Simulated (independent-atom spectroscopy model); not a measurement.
**Ion backscattering of Y₂Ti₂Fe₂₂N**

Material: Y₂Ti₂Fe₂₂N, density 7.215 g/cm³ (from a DFT-relaxed cell). Calculated for a thin film: kinematic factor at the mean atomic weight, Rutherford cross section in the laboratory frame with L'Ecuyer screening, area = atoms × cross section. Energy loss, isotope splitting and nuclear resonances are left out, resolution is ideal, and atoms about as light as the ion give no peak.

Input settings:

```yaml
task: "rbs"
elements: ["Y", "Ti", "Fe", "N"]
counts: [2, 2, 22, 1]
density: 7.215   # g/cm^3
ion: "He"
ion_energy: 1.0   # MeV
scattering_angle: 165   # deg
```

Conditions: 1 MeV ⁴He ions, scattering angle 165°.

```
energy (keV)  assignment  relative intensity  kinematic factor  cross section (b/sr)
         315           N                0.28            0.3147                 0.223
         719          Ti                 6.5            0.7192                  2.54
         754          Fe               100.0            0.7540                  3.56
         838           Y                20.5            0.8377                  8.02
```
